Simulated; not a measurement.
Data:

TiPbO3:
Space group P4mm (No. 99); a = b = 3.842 Å, c = 4.486 Å, α = β = γ = 90.00°

```csv
atom,site,symmetry,x,y,z
Ti,1b,4mm,0.5000,0.5000,0.4750
Pb,1a,4mm,0.0000,0.0000,0.0236
O,1b,4mm,0.5000,0.5000,0.8632
O,2c,2mm.,0.0000,0.5000,0.3721
```

This is the r²SCAN-relaxed structure.

All from r²SCAN (plane waves, PAW), unless another level is named. Predict the formation energy from the elements (no fitted shifts).

-243 kJ/mol of atoms.

Give the gap with spin–orbit coupling.

2.13 eV.

Next, the HSE06 gap on the r²SCAN cell?

3.06 eV.

Next, the conduction-band minimum?

at Z.

Predict the weight of the valence-edge state by species (Voronoi cells).

O 71 %, Pb 28 %.

Its axis ratio c/a = 1.17 departs by over 6 % from that of the usual cell of this phase: another minimum, or an error of the functional. The cell was relaxed with r²SCAN under the symmetry of its start; whether a distortion lowers the energy is not shown. No spin polarisation was allowed. The references are the lowest solids computed at this level, not always the standard phases (solids in place of the gases). Scalar-relativistic: spin–orbit coupling is off unless named, which matters more the heavier the elements.

Potentials: the later of the program's two PAW sets.
